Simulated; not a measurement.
A relaxation computed with an electronic-structure code, from input to last step.

```yaml
crystal:
  lattice:
    - [3.9065906229, 0.0, 0.0]
    - [-1.9532953115, 3.3832067216, 0.0]
    - [0.0, 0.0, 6.0780204362]
  atoms:
    - { symbol: Ta, position: [0.0, 0.0, 0.0] }
    - { symbol: Ta, position: [0.3333333333, 0.6666666667, 0.645] }
    - { symbol: Ta, position: [0.6666666667, 0.3333333333, 0.355] }
    - { symbol: Ru, position: [0.3333333333, 0.6666666667, 0.245] }
    - { symbol: Ru, position: [0.6666666667, 0.3333333333, 0.755] }
basis:
  ecutwfc: 420
kpoints:
  mp_grid: { grid: [6, 6, 4] }
hamiltonian:
  xc: pbe
scf:
  occupations: { method: gaussian, width: 0.1 }
  lower_state_search: "off"
output:
  forces: true
  stress: true
  eigenvalues: true
relax:
  adjacent_minimum: "off"
  f_tol: 0.04
  max_steps: 70
  cell: { stress_tol: 0.4 }
```

```bash
dft run input.yaml --threads 1 --pin off --max-ram 2560MiB --backend cpu --events-out ev --progress --plain --runs-dir out
```

The calculation used DFT PBE, scalar-relativistic, plane waves, PAW.

Of 12 frames 9 are shown, positions in Å and forces in eV/Å; the SCF threshold varies from step to step. Steps run on the plane waves of an earlier cell, with a Pulay correction in the pressure. The basis is chosen afresh for the last frame, the zero of the energies, and at times for earlier ones too; energy and pressure step there, also at an unchanged geometry. Here that happened at step 10 (-5 meV/atom, 0.4 GPa); the frames before carry an error of that size. The mark taken_back stands on steps that the optimiser undid.

```xyz
5
Lattice="3.9066 0.0000 0.0000 -1.9533 3.3832 0.0000 0.0000 0.0000 6.0780" Properties=species:S:1:pos:R:3:forces:R:3 pbc="T T T" step=1 free_energy_over_end_meV_per_atom=792.88 pressure_GPa=50.84
Ta    0.0000    0.0000    0.0000    0.0000    0.0000    0.0000
Ta    0.0000    2.2555    3.9203    0.0000    0.0000    1.5857
Ta    1.9533    1.1277    2.1577    0.0000    0.0000   -1.5857
Ru    0.0000    2.2555    1.4891    0.0000    0.0000   -4.1925
Ru    1.9533    1.1277    4.5889    0.0000    0.0000    4.1925
5
Lattice="4.0970 0.0000 0.0000 -2.0485 3.5481 0.0000 0.0000 0.0000 6.2288" Properties=species:S:1:pos:R:3:forces:R:3 pbc="T T T" step=2 free_energy_over_end_meV_per_atom=291.77 pressure_GPa=10.17
Ta    0.0000    0.0000    0.0000    0.0000    0.0000    0.0000
Ta    0.0000    2.3654    4.0676    0.0000    0.0000    0.0505
Ta    2.0485    1.1827    2.1613    0.0000    0.0000   -0.0505
Ru    0.0000    2.3654    1.4395    0.0000    0.0000   -1.8530
Ru    2.0485    1.1827    4.7893    0.0000    0.0000    1.8530
5
Lattice="4.2119 0.0000 0.0000 -2.1060 3.6476 0.0000 0.0000 0.0000 5.9348" Properties=species:S:1:pos:R:3:forces:R:3 pbc="T T T" step=3 free_energy_over_end_meV_per_atom=152.82 pressure_GPa=3.89
Ta    0.0000    0.0000    0.0000    0.0000    0.0000    0.0000
Ta    0.0000    2.4318    3.9430    0.0000    0.0000   -0.7187
Ta    2.1060    1.2159    1.9918    0.0000    0.0000    0.7187
Ru    0.0000    2.4318    1.2542    0.0000    0.0000   -1.2622
Ru    2.1060    1.2159    4.6806    0.0000    0.0000    1.2622
5
Lattice="4.3771 0.0000 0.0000 -2.1886 3.7907 0.0000 0.0000 0.0000 5.4034" Properties=species:S:1:pos:R:3:forces:R:3 pbc="T T T" step=5 free_energy_over_end_meV_per_atom=36.87 pressure_GPa=1.99 taken_back
Ta    0.0000    0.0000    0.0000    0.0000    0.0000    0.0000
Ta    0.0000    2.5271    3.5256    0.0000    0.0000   -0.3686
Ta    2.1886    1.2636    1.8778    0.0000    0.0000    0.3686
Ru    0.0000    2.5271    0.8037    0.0000    0.0000    1.5201
Ru    2.1886    1.2636    4.5996    0.0000    0.0000   -1.5201
5
Lattice="4.3508 0.0000 0.0000 -2.1754 3.7679 0.0000 0.0000 0.0000 5.5449" Properties=species:S:1:pos:R:3:forces:R:3 pbc="T T T" step=6 free_energy_over_end_meV_per_atom=7.69 pressure_GPa=-1.08
Ta    0.0000    0.0000    0.0000    0.0000    0.0000    0.0000
Ta    0.0000    2.5119    3.6149    0.0000    0.0000    0.0106
Ta    2.1754    1.2560    1.9300    0.0000    0.0000   -0.0106
Ru    0.0000    2.5119    0.9256    0.0000    0.0000    0.1379
Ru    2.1754    1.2560    4.6193    0.0000    0.0000   -0.1379
5
Lattice="4.3725 0.0000 0.0000 -2.1863 3.7867 0.0000 0.0000 0.0000 5.4495" Properties=species:S:1:pos:R:3:forces:R:3 pbc="T T T" step=7 free_energy_over_end_meV_per_atom=5.00 pressure_GPa=0.42
Ta    0.0000    0.0000    0.0000    0.0000    0.0000    0.0000
Ta    0.0000    2.5245    3.5591    0.0000    0.0000    0.0163
Ta    2.1863    1.2622    1.8904    0.0000    0.0000   -0.0163
Ru    0.0000    2.5245    0.9181    0.0000    0.0000   -0.0083
Ru    2.1863    1.2622    4.5314    0.0000    0.0000    0.0083
5
Lattice="4.3876 0.0000 0.0000 -2.1938 3.7997 0.0000 0.0000 0.0000 5.4371" Properties=species:S:1:pos:R:3:forces:R:3 pbc="T T T" step=8 free_energy_over_end_meV_per_atom=5.07 pressure_GPa=-0.61 taken_back
Ta    0.0000    0.0000    0.0000    0.0000    0.0000    0.0000
Ta    0.0000    2.5332    3.5551    0.0000    0.0000   -0.0125
Ta    2.1938    1.2666    1.8820    0.0000    0.0000    0.0125
Ru    0.0000    2.5332    0.9152    0.0000    0.0000    0.0114
Ru    2.1938    1.2666    4.5219    0.0000    0.0000   -0.0114
5
Lattice="4.3798 0.0000 0.0000 -2.1899 3.7931 0.0000 0.0000 0.0000 5.4411" Properties=species:S:1:pos:R:3:forces:R:3 pbc="T T T" step=10 free_energy_over_end_meV_per_atom=0.17 pressure_GPa=0.42
Ta    0.0000    0.0000    0.0000    0.0000    0.0000    0.0000
Ta    0.0000    2.5287    3.5558    0.0000    0.0000    0.0001
Ta    2.1899    1.2644    1.8853    0.0000    0.0000   -0.0001
Ru    0.0000    2.5287    0.9163    0.0000    0.0000    0.0000
Ru    2.1899    1.2644    4.5248    0.0000    0.0000    0.0000
5
Lattice="4.3899 0.0000 0.0000 -2.1949 3.8017 0.0000 0.0000 0.0000 5.4261" Properties=species:S:1:pos:R:3:forces:R:3 pbc="T T T" step=12 free_energy_over_end_meV_per_atom=0.00 pressure_GPa=0.02
Ta    0.0000    0.0000    0.0000    0.0000    0.0000    0.0000
Ta    0.0000    2.5345    3.5477    0.0000    0.0000   -0.0017
Ta    2.1949    1.2672    1.8784    0.0000    0.0000    0.0017
Ru    0.0000    2.5345    0.9134    0.0000    0.0000    0.0013
Ru    2.1949    1.2672    4.5127    0.0000    0.0000   -0.0013
```

The start puts this composition into another compound's structure type, which needn't suit it. At the end the space group is P-3m1 (tolerance 0.05 Å).

The run took 2 min on 1 thread of Intel(R) Xeon(R) Processor @ 2.50GHz (Skylake/Cascade Lake), with other jobs on the host, peak memory 0.43 GiB.

The k mesh is coarse. Spin–orbit coupling is left out, which can shift energies with elements as heavy as these.